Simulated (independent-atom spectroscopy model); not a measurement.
Model calculation of the refractive index n = 1 − δ + i β from Henke atomic scattering factors, independent atoms; the tables cover 30 eV to 30 keV.

The intended calculation: LuH₃O₃, density 5.674 g/cm³, photon energy 12398.4 eV.

Problem. The run returned δ = 6.455e-07 and β = 7.246e-08. What was wrong with the input?

Solution. The density was typed ten times too small, and δ and β scale with it. The sound input gives δ = 6.455e-06 and β = 7.246e-07. The typed input was:

```yaml
formula: LuH3O3
density: 0.5674   # g/cm3
photon_energy: 12398.4   # eV
```
